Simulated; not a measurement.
This cell of YN (rock salt) is off equilibrium:

```
CELL_PARAMETERS angstrom
      0.00000     4.89567     4.89567
      2.44784     0.00000     2.44784
      2.44784     2.44784     0.00000
ATOMIC_POSITIONS crystal
  N  0.00000 0.00000 0.00000
  N  0.50000 0.00000 0.00000
  Y  0.21816 0.52123 0.52123
  Y  0.78184 0.47877 0.47877
```

Level of theory: r2SCAN (plane waves to 500 eV, PAW, scalar-relativistic). k mesh 6×12×12 (Γ-centred), Fermi-Dirac smearing 0.05 eV. Compression counts positive. YN is run without spin polarisation. YN was relaxed with its symmetry unable to fall.

Q: Predict the force on every atom, in eV/Å.

A: 
```json
[
 {"atom": "N1", "Fx": "0.000", "Fy": "0.000", "Fz": "0.000"},
 {"atom": "N2", "Fx": "0.000", "Fy": "0.000", "Fz": "0.000"},
 {"atom": "Y3", "Fx": "-3.162", "Fy": "3.162", "Fz": "3.162"},
 {"atom": "Y4", "Fx": "3.162", "Fy": "-3.162", "Fz": "-3.162"}
]
```

Q: Give the stress tensor in GPa and the pressure.

A: 
```
   3.64     1.79     1.79
   1.79     3.64    -1.79
   1.79    -1.79     3.64
```
The pressure, a third of the trace, is 3.64 GPa.

(For displaced atoms, the force is minus the slope of the energy, and its curvature is a force constant, which sets phonon frequencies.)
